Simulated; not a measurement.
## Computed properties of GaNi3

GaNi3:
```
CELL_PARAMETERS angstrom
      3.58501     0.00000     0.00000
      0.00000     3.58501     0.00000
      0.00000     0.00000     3.58501
ATOMIC_POSITIONS crystal
  Ga 0.00000 0.00000 0.00000
  Ni 0.50000 0.00000 0.50000
  Ni 0.00000 0.50000 0.50000
  Ni 0.50000 0.50000 0.00000
```
The run is spin-polarised; directions of the spins, atom by atom: 0 0 0 0.

Space group Pm-3m (No. 221), Cu3Au type; conventional cell a = b = c = 3.585 Å, α = β = γ = 90.00°.

Method: PBE in a plane-wave PAW code. Geometry: relaxed at this level of theory. Other levels are named where they apply.

### Cell and energy

```json
{
  "volume_per_atom": "11.52 Å³",
  "density": "8.86 g/cm³",
  "Formation energy from the elements (no fitted shifts)": "-0.28 eV/atom"
}
```

### Electronic structure

```json
{
  "electronic_character": "metallic (no gap)",
  "Density of states at the Fermi level": "0.83 states/eV per atom (mean over ±0.08 eV)"
}
```

### Magnetism

```json
{
 "magnetic_order": "ferromagnetic",
 "net_moment": "0.20 μB per atom"
}
```

The first step of the workflow began from a Materials Project structure, measured or hypothetical; the Crystallography Open Database copy checked does not list it. Its standing as an ambient phase is unchecked. The PBE relaxation kept the symmetry of its start; its stability against distortions is not shown here. Magnetic state: ferromagnetic, the only order run, not a proven ground state. The references are the lowest solids computed at this level, not always the standard phases. Scalar-relativistic: spin–orbit coupling is off unless named, which matters more the heavier the elements.

Potentials: the earlier of the program's two PAW sets.
